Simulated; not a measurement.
Unnamed-code input:

Unnamed-code input:
```yaml
crystal:
  lattice:
    - [2.7365630646, 0.0, 0.0]
    - [-1.3682815323, 2.369933133, 0.0]
    - [0.0, 0.0, 4.3807448857]
  atoms:
    - { symbol: Tc, position: [0.3333333333, 0.6666666667, 0.75] }
    - { symbol: Tc, position: [0.6666666667, 0.3333333333, 0.25] }
kpoints:
  mp_grid: { grid: [17, 17, 9] }
  band_path:
    path:
      - [[0.0, 0.0, 0.0], [0.5, 0.0, 0.0], [0.3333333333, 0.3333333333, 0.0], [0.0, 0.0, 0.0], [0.0, 0.0, 0.5], [0.5, 0.0, 0.5], [0.3333333333, 0.3333333333, 0.5], [0.0, 0.0, 0.5]]  # Γ-M-K-Γ-A-L-H-A
      - [[0.5, 0.0, 0.5], [0.5, 0.0, 0.0]]  # L-M
      - [[0.3333333333, 0.3333333333, 0.5], [0.3333333333, 0.3333333333, 0.0]]  # H-K
    npoints: 12
hamiltonian:
  xc: r2scan
  pseudopotentials: { paw: { folder: ./paw }, kind: paw }
scf:
  n_extra_bands: 8
  convergence: { dr2_threshold: 0.0000000001 }
  occupations: { method: gaussian, width: 0.1 }
checkpoint: { write: metal.run }
output:
  forces: true
  stress: true
  eigenvalues: true
  cutoff_correction: 700 eV
  dos:
    e_range: [-15.0, 12.0]
    de: 0.05
    nscf_kmesh: { grid: [26, 26, 14] }
    projected: { site_lists: { cell: [Tc] } }
```

Output (shortened):

```
Pseudopotentials: kind: paw
Pseudopotential: Tc, paw, valence charge 15
Functional definition: r2SCAN
Crystal: 2 atoms, lattice volume = 28.411 Å³
Basis set: ecut = 500 eV, 711 PW (Γ), exchange–correlation on 80×80×128 points (64 copies of the dense FFT grid, shifted against one another)
Bands: 23, of which v1, the nominal top of the filled ones, is band 15 counted from 1 (14 counted from 0)
Symmetry: 24 space group operations
Space group: P63/mmc (ITA 194), of the structure as read, at distance tolerance 3.1e-5 Å
k-points: 165 of 2601
PAW frozen core: Tc, regenerated for the run's functional
Initial density: superposition of atomic densities (chi_scale 0.1, normalization cell)
Initial wavefunctions: pseudopotential atomic-orbital guess
Eigensolver: davidson
Functional: x = r2scan, c = r2scan; τ floored in thin density (d = 2e-4 eV/Å³)
SCF iter   1: F=—  HF=-10819.465336 eV  |F-HF|=—  |Δ(HF+E_count)|=         —  Δρ=5.95e-2  dr2=9.57e-1  dr2_τ=1.15e-1  ethr=3.10e-3  ⟨swp⟩=5.0  Hψ=16361  notcnv=0  defer=12
all-band conjugate gradients solve this SCF's bands
preconditioner: auto → none
SCF iter   2: F=—  HF=-10819.229965 eV  |F-HF|=—  |Δ(HF+E_count)|=   2.35e-1  Δρ=2.59e-2  dr2=1.76e-1  dr2_τ=3.27e-2  ethr=3.10e-3  ⟨swp⟩=2.2  Hψ=6150  notcnv=0  defer=482
SCF iter   3: F=—  HF=-10819.204939 eV  |F-HF|=—  |Δ(HF+E_count)|=   2.50e-2  Δρ=4.40e-3  dr2=3.56e-3  dr2_τ=3.79e-4  ethr=5.86e-4  ⟨swp⟩=2.9  Hψ=6531  notcnv=0  defer=482
SCF iter   4: F=—  HF=-10819.206085 eV  |F-HF|=—  |Δ(HF+E_count)|=   1.15e-3  Δρ=9.25e-4  dr2=2.30e-4  dr2_τ=6.48e-5  ethr=1.19e-5  ⟨swp⟩=2.0  Hψ=5740  notcnv=0  defer=482
SCF iter   5: F=—  HF=-10819.206003 eV  |F-HF|=—  |Δ(HF+E_count)|=   8.28e-5  Δρ=1.61e-4  dr2=6.74e-6  dr2_τ=6.66e-7  ethr=7.66e-7  ⟨swp⟩=2.9  Hψ=5772  notcnv=0  defer=482
SCF iter   6: F=—  HF=-10819.206002 eV  |F-HF|=—  |Δ(HF+E_count)|=   7.76e-7  Δρ=2.90e-5  dr2=1.62e-7  dr2_τ=2.56e-8  ethr=2.25e-8  ⟨swp⟩=2.9  Hψ=5747  notcnv=0  defer=482
SCF iter   7: F=—  HF=-10819.206001 eV  |F-HF|=—  |Δ(HF+E_count)|=   5.92e-7  Δρ=2.78e-6  dr2=1.50e-9  dr2_τ=3.46e-10  ethr=5.41e-10  ⟨swp⟩=3.0  Hψ=5988  notcnv=0  defer=482
SCF iter   8: F=-10819.206001 eV  HF=-10819.206001 eV  |F-HF|=7.28e-12  |Δ(HF+E_count)|=  7.09e-11  Δρ=3.61e-7  dr2=2.91e-11  dr2_τ=3.85e-12  ethr=1.00e-12  ⟨swp⟩=9.9  Hψ=17870  notcnv=0
SCF 1 converged in 8 iterations: F = -10819.206001 eV  dr2 = 2.91e-11
NSCF: frozen V_eff on 111 k-points
NSCF: frozen V_eff on 560 k-points
SCF converged after 8 iterations
Free energy (F): -10819.206001 eV
Harris-Foulkes:  -10819.206001 eV  (|F-HF|=7.28e-12)
Internal energy: -10819.196617 eV  (E = F + TS)
E sigma→0 (E₀):  -10819.201309 eV
Entropy (-TS):   -0.009384 eV (-4.692 meV/atom)
Estimated correction to a cutoff of 700 eV: -0.006368 eV
Fermi energy:    22.442375 eV
--- Per-component energies (eV) ---
  E_band       = -120.060558
  E_kinetic    = 1247.248247
  E_local      = -2348.145386  (includes V_loc(G=0)·N_el)
  E_nonlocal   = 569.409468
  E_hartree    = 634.186968
  E_xc         = -469.082494
  E_vxc        = -664.568721  (∫ρ·V_xc dr)
  E_paw        = -6588.869507  (= ΣΔE_a)
  E_vpaw       = -237.377702  (= ΣTr[D̂ρ^β])
  E_aug_tail   = -0.000058  (compensation charges beyond the density's cutoff)
  E_vtau       = 44.999416  (kinetic-family band-sum trace: ∫τ·v_τ [+ j·A + Jᵃ·Aᵃ] dr)
  E_ewald      = -3863.456772
  E_core_change = -0.487083  (= ΣΔE_core)
  E_smearing   = -0.009384  (= −TS)
  E_closure    = 0.000000  (closes the sum)
  Σ components = -10819.206001   (vs F -10819.206001, Δ=0.00e0)
  [band-id]    e_kinetic+e_local+e_nonlocal+2·e_hartree+e_vxc+e_vpaw+e_augmentation_tail+e_vtau = -120.060800   (vs E_band -120.060558, Δ=-2.42e-4)
--- Forces (eV/Å), atoms counted from 1 ---
  atom   1  Tc     0.00000000     0.00000000     0.00000000
  atom   2  Tc     0.00000000     0.00000000     0.00000000
  max |Σ_I F_I| component: 4.63e-18 eV/Å
--- Stress (GPa, compression-positive) ---
       -0.001498       0.000000       0.000000
        0.000000      -0.001498       0.000000
        0.000000       0.000000      -0.006413
  P = ⅓ Tr σ = -0.0031 GPa (-0.031 kbar)
  The stress holds the Pulay correction. Without it, at fixed plane waves, as pw.x and ABINIT print it: P = -0.0881 GPa
  The stress includes an estimate of the error left by incomplete SCF convergence (largest component 0.0007 GPa).
--- Band table (eV; the first three rows and the last of 165) ---
  k-point 0: bands = ["-46.4270", "-46.1532", "-18.3433", "-17.1257", "-17.1257", "-16.9207", "-16.9207", "-16.8750", "14.7449", "16.7116", "20.8384", "20.8384", "20.9163", "21.5945", "21.5945", "22.3220", "22.3220", "24.1821", "25.1445", "25.1445", "34.2248", "37.2290", "39.4414"]
  k-point 1: bands = ["-46.4189", "-46.1616", "-18.3015", "-17.1196", "-17.1196", "-16.9270", "-16.9270", "-16.9221", "14.8896", "16.7574", "20.7615", "20.7615", "20.8375", "21.5075", "21.5075", "22.5196", "22.5196", "23.7618", "25.1555", "25.1555", "34.7836", "36.8987", "40.0464"]
  k-point 2: bands = ["-46.3956", "-46.1859", "-18.1803", "-17.1020", "-17.1020", "-17.0565", "-16.9450", "-16.9450", "15.3019", "16.8737", "20.6332", "20.6349", "20.6349", "21.2878", "21.2878", "22.7571", "22.9938", "22.9938", "25.1379", "25.1379", "36.1955", "36.4877", "39.1484"]
  k-point 164: bands = ["-46.1174", "-46.1142", "-18.0551", "-18.0437", "-17.7506", "-17.6736", "-17.1464", "-17.1328", "18.2204", "18.3676", "18.9457", "19.1590", "20.5211", "20.5846", "22.2801", "22.5902", "25.1714", "25.2833", "31.8938", "31.9158", "34.5582", "35.0308", "35.3177"]
  band table: 23 of 23 bands, residual norms ≤ 1.0e-3 eV
```

Cost: about 30 core-seconds (a rough figure) on shared cores.

Space group P6_3/mmc (hcp (Mg type)). Symmetry was held in the r²SCAN relaxation. The run is not spin-polarised. Axis ratios of metals converge slowly with the k-mesh, so a and c are less sure than the volume. Spin–orbit coupling is left out wherever it is not named.

Potentials: the earlier of the program's two PAW sets. The files were generated under PBE; for other functionals the program regenerates the frozen cores, and for LDA and PBEsol the local potential too.

The unnamed code is a plane-wave DFT program.
